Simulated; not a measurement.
K₂PtCl₄:
```
K2PtCl4
1.0
    7.03320     0.00000     0.00000
    0.00000     7.03320     0.00000
    0.00000     0.00000     4.12770
K Pt Cl
2 1 4
Direct
  0.00000   0.50000   0.50000
  0.50000   0.00000   0.50000
  0.00000   0.00000   0.00000
  0.23277   0.76723   0.00000
  0.76723   0.23277   0.00000
  0.23277   0.23277   0.00000
  0.76723   0.76723   0.00000
```

Relaxed with r²SCAN.

Q: Give charges of the independent atoms from Bader basins, plane-wave PAW r²SCAN.

A: 

```
atom  Bader charge (e)
----  ----------------
K1               +0.87
Pt3              +0.56
Cl4              -0.58
```

Space group P4/mmm. The first step of the workflow began from a Materials Project structure, measured or hypothetical; the Crystallography Open Database files this formula in space group No. 123, but the cells were not matched. Whether it is the stable phase at ambient conditions was not checked. The cell was relaxed with r²SCAN under the symmetry of its start; its stability against distortions is not shown here. The run is not spin-polarised. Spin–orbit coupling is left out wherever it is not named.

Potentials: the later of the program's two PAW sets.
